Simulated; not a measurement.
GaS:
```yaml
crystal:
  lattice:
    - [3.57998, 0.00000, 0.00000]
    - [-1.78999, 3.10035, 0.00000]
    - [0.00000, 0.00000, 15.59083]
  atoms:
    - { symbol: Ga, position: [0.33333, 0.66667, 0.17187] }
    - { symbol: Ga, position: [0.66667, 0.33333, 0.67187] }
    - { symbol: Ga, position: [0.33333, 0.66667, 0.32813] }
    - { symbol: Ga, position: [0.66667, 0.33333, 0.82813] }
    - { symbol: S, position: [0.33333, 0.66667, 0.60340] }
    - { symbol: S, position: [0.66667, 0.33333, 0.10340] }
    - { symbol: S, position: [0.33333, 0.66667, 0.89660] }
    - { symbol: S, position: [0.66667, 0.33333, 0.39660] }
```

x, y and z are the axes in which the lattice vectors are written.

Problem. Give the high-frequency dielectric tensor and the Born effective charge tensors of the independent atoms from DFPT, DFT-r²SCAN+D4 with PAW potentials.

Solution. 
ε∞:
```
6.35  0.00  0.00
0.00  6.35  0.00
0.00  0.00  4.89
```
Z* of atom 1 (Ga), rows: field, columns: displacement, in e:
```
2.26  0.00  0.00
0.00  2.26  0.00
0.00  0.00  0.97
```
Z* of atom 5 (S), rows: field, columns: displacement, in e:
```
-2.26   0.00   0.00
 0.00  -2.26   0.00
 0.00   0.00  -0.97
```

Static charges for comparison (Bader): Ga1 +0.88, S5 -0.88 e. Born charges measure polarisation by displacement and can exceed these by far.

Space group P6_3/mmc. The r²SCAN+D4 relaxation kept the symmetry of its start. Spin–orbit coupling is left out wherever it is not named.

Potentials: the later of the program's two PAW sets.
